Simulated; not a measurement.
Input, command and steps of a relaxation.

```yaml
crystal:
  lattice:
    - [2.2177490323, 3.8412540024, 0.0]
    - [0.0, 0.0, 7.2482535055]
    - [6.6532470969, -3.8412540023, 0.0]
  atoms:
    - { symbol: Cd, position: [0.5, 0.5007485702, 0.1666666667] }
    - { symbol: Cd, position: [0.0, 0.5007485702, 0.6666666667] }
    - { symbol: Cd, position: [0.5, 0.0007485702, 0.8333333333] }
    - { symbol: Cd, position: [0.0, 0.0007485702, 0.3333333333] }
    - { symbol: Te, position: [0.5, 0.8762514298, 0.1666666667] }
    - { symbol: Te, position: [0.0, 0.8762514298, 0.6666666667] }
    - { symbol: S, position: [0.5, 0.3762514298, 0.8333333333] }
    - { symbol: S, position: [0.0, 0.3762514298, 0.3333333333] }
basis:
  ecutwfc: 420
kpoints:
  mp_grid: { grid: [6, 4, 4] }
hamiltonian:
  xc: pbe
scf:
  occupations: { method: gaussian, width: 0.02 }
output:
  forces: true
  stress: true
  eigenvalues: true
relax:
  adjacent_minimum: "off"
  f_tol: 0.015
  max_steps: 60
  cell: { stress_tol: 0.15 }
```

```bash
dft run input.yaml --threads 1 --pin off --max-ram 2560MiB --backend cpu --events-out ev --progress --plain --runs-dir out
```

These are results of DFT PBE, scalar-relativistic, plane waves, PAW, not measurements.

Of 6 frames 5 are shown, positions in Å and forces in eV/Å; the SCF threshold varies from step to step. Steps run on the plane waves of an earlier cell, with a Pulay correction in the pressure. The basis is chosen afresh for the last frame, the zero of the energies, and at times for earlier ones too; energy and pressure step there, also at an unchanged geometry.

```xyz
8
Lattice="2.2177 3.8413 0.0000 0.0000 0.0000 7.2483 6.6532 -3.8413 0.0000" Properties=species:S:1:pos:R:3:forces:R:3 pbc="T T T" step=1 free_energy_over_end_meV_per_atom=52.36 pressure_GPa=0.95
Cd    2.2177    1.2804    3.6296   -0.0002    0.0001   -1.1190
Cd    4.4355   -2.5608    3.6296   -0.0002    0.0001   -1.1190
Cd    6.6532   -1.2804    0.0054    0.0008   -0.0005    1.1386
Cd    2.2177   -1.2804    0.0054    0.0008   -0.0005    1.1386
Te    2.2177    1.2804    6.3513   -0.0007    0.0004    0.0395
Te    4.4355   -2.5608    6.3513   -0.0007    0.0004    0.0395
S     6.6532   -1.2804    2.7272    0.0001    0.0000   -0.0591
S     2.2177   -1.2804    2.7272    0.0001    0.0000   -0.0591
8
Lattice="2.2358 3.8724 0.0000 0.0000 0.0000 7.2766 6.7061 -3.8717 0.0000" Properties=species:S:1:pos:R:3:forces:R:3 pbc="T T T" step=2 free_energy_over_end_meV_per_atom=2.41 pressure_GPa=-0.67
Cd    2.2356    1.2909    3.4460   -0.0001    0.0001    0.1139
Cd    4.4707   -2.5812    3.4460   -0.0001    0.0001    0.1139
Cd    6.7063   -1.2903    0.2012   -0.0003    0.0002   -0.0724
Cd    2.2354   -1.2906    0.2012   -0.0003    0.0002   -0.0724
Te    2.2355    1.2909    6.3602    0.0006   -0.0004   -0.1467
Te    4.4707   -2.5812    6.3602    0.0006   -0.0004   -0.1467
S     6.7062   -1.2902    2.7556   -0.0002    0.0001    0.1050
S     2.2353   -1.2905    2.7556   -0.0002    0.0001    0.1050
8
Lattice="2.2143 3.8352 0.0000 0.0000 0.0000 7.2712 6.6395 -3.8333 0.0000" Properties=species:S:1:pos:R:3:forces:R:3 pbc="T T T" step=3 free_energy_over_end_meV_per_atom=0.29 pressure_GPa=0.03
Cd    2.2137    1.2787    3.4523   -0.0001    0.0001    0.0511
Cd    4.4263   -2.5555    3.4523   -0.0001    0.0001    0.0511
Cd    6.6401   -1.2769    0.2061   -0.0001    0.0001   -0.0127
Cd    2.2132   -1.2778    0.2061   -0.0001    0.0001   -0.0127
Te    2.2141    1.2785    6.3213    0.0005   -0.0003    0.0435
Te    4.4267   -2.5558    6.3213    0.0005   -0.0003    0.0435
S     6.6397   -1.2766    2.7740   -0.0002    0.0001   -0.0820
S     2.2128   -1.2776    2.7740   -0.0002    0.0001   -0.0820
8
Lattice="2.2170 3.8400 0.0000 0.0000 0.0000 7.2687 6.6469 -3.8376 0.0000" Properties=species:S:1:pos:R:3:forces:R:3 pbc="T T T" step=4 free_energy_over_end_meV_per_atom=0.04 pressure_GPa=0.00
Cd    2.2162    1.2805    3.4593   -0.0002    0.0001    0.0253
Cd    4.4311   -2.5583    3.4593   -0.0002    0.0001    0.0253
Cd    6.6476   -1.2780    0.1980    0.0001   -0.0001    0.0152
Cd    2.2157   -1.2792    0.1980    0.0001   -0.0001    0.0152
Te    2.2169    1.2801    6.3286    0.0002   -0.0001   -0.0179
Te    4.4318   -2.5587    6.3286    0.0002   -0.0001   -0.0179
S     6.6470   -1.2777    2.7633    0.0000    0.0000   -0.0225
S     2.2151   -1.2789    2.7633    0.0000    0.0000   -0.0225
8
Lattice="2.2172 3.8404 0.0000 0.0001 0.0000 7.2698 6.6467 -3.8375 0.0001" Properties=species:S:1:pos:R:3:forces:R:3 pbc="T T T" step=6 free_energy_over_end_meV_per_atom=0.00 pressure_GPa=-0.01
Cd    2.2160    1.2808    3.4653   -0.0002    0.0001   -0.0035
Cd    4.4308   -2.5581    3.4653   -0.0002    0.0001   -0.0035
Cd    6.6479   -1.2779    0.1986    0.0000    0.0000    0.0019
Cd    2.2159   -1.2793    0.1986    0.0000    0.0000    0.0019
Te    2.2174    1.2800    6.3272    0.0002   -0.0001    0.0043
Te    4.4322   -2.5589    6.3272    0.0002   -0.0001    0.0043
S     6.6468   -1.2773    2.7603    0.0000    0.0000   -0.0027
S     2.2148   -1.2787    2.7603    0.0000    0.0000   -0.0027
```

It took 6.9 min on 1 thread of Arm Neoverse V2, with other jobs on the host, peak memory 0.86 GiB.